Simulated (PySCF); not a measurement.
**What different calculations give for ClMoO2 (SMILES [O]=[Mo](=[O])[Cl], multiplicity 2)**

**Molecular properties.** Dipole moment: 1.17 D (PBE/def2-TZVPD, PySCF) [1]. Dipole moment: 1.25 D (PBE0/def2-TZVPD, PySCF) [1]. Dipole moment: 1.25 D (r2SCAN/def2-TZVPD, PySCF) [2]. Mean static polarisability: 60.9 bohr³ (PBE/def2-TZVPD, PySCF) [1]. Mean static polarisability: 57.9 bohr³ (PBE0/def2-TZVPD, PySCF) [1]. Mean static polarisability: 59.2 bohr³ (r2SCAN/def2-TZVPD, PySCF) [2].

[1] gas phase, geometry r2SCAN-D4/def2-SVP. [2] gas phase, geometry PBE-D3(BJ)/def2-SVP. Both geometries are planar (C2v) and not energy minima, so the relaxed molecule's dipole moment and polarisability may differ.

Read each number with its level of theory.
